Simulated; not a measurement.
Consider the following.

MnF2:
```xyz
12
Lattice="4.9160 0.0000 0.0000 0.0000 5.8013 0.0000 0.0000 0.0000 5.3190" Properties=species:S:1:pos:R:3 pbc="T T T"
Mn     2.4580     4.8223     3.9893
Mn     2.4580     0.9790     1.3298
Mn     0.0000     3.8797     1.3298
Mn     0.0000     1.9216     3.9893
F      1.3382     5.1625     0.4310
F      3.5778     0.6388     4.8881
F      1.1198     3.5395     3.0905
F      3.7961     2.2618     2.2286
F      3.7961     3.5395     4.8881
F      1.1198     2.2618     0.4310
F      3.5778     5.1625     2.2286
F      1.3382     0.6388     3.0905
```
The run is spin-polarised.

This is the PBEsol-relaxed structure. Tensor components refer to the Cartesian frame of this cell.

Task: All from plane-wave PAW PBEsol, unless another level is named. Estimate the magnetic order.

Result: antiferromagnetic.

Task: What about the Born charges (a third of the trace)?

Result: Mn +2.45, F -1.23 e.

Task: Next, the static dielectric constant ε0 (ions relaxed, cell fixed)?

Result: 9.64 (xx), 9.39 (yy), 10.8 (zz).

Space group Pbcn. The workflow started from a Materials Project entry (that database holds measured and hypothetical structures alike); the Crystallography Open Database copy checked does not list it. COD files the formula under space group No. 136. Its standing as an ambient phase is unchecked. The PBEsol relaxation kept the symmetry of its start, as lowered by the spin order; whether a distortion lowers the energy is not shown. The final state is antiferromagnetic, chosen from 4 collinear starts compared on coarse meshes (ties went to the first, and starts can fall back to one state), not a proven ground state. No Hubbard U is applied.

Potentials: the earlier of the program's two PAW sets. The files were generated under PBE; for other functionals the program regenerates the frozen cores, and for LDA and PBEsol the local potential too.
